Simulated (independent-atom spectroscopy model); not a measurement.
Calculated for a thin film: kinematic factor at the mean atomic weight, Rutherford cross section in the laboratory frame with L'Ecuyer screening, area = atoms × cross section. Energy loss, isotope splitting and nuclear resonances are left out, resolution is ideal, and atoms about as light as the ion give no peak. Conditions: 2 MeV ⁷Li ions, scattering angle 120°.

Question: Which composition gives this spectrum?

```tsv
energy (keV)	relative intensity
1658	11.5
1773	100.0
1795	30.1
```

In this model the signal per atom, relative to the largest, is 0.382 for the peak at 1658, 0.831 for the peak at 1773, 1.00 for the peak at 1795.

A. Lu₃CdPt
B. Lu₂CdPt
C. Lu₃Cd₃Pt
D. Lu₄CdPt

Answer: D. Assignments: 1658 Cd, 1773 Lu, 1795 Pt. Intensity over signal per atom gives Cd 11.5/0.382 ≈ 30, Lu 100.0/0.831 ≈ 120, Pt 30.1/1.00 ≈ 30, in the ratio 1 : 4 : 1.
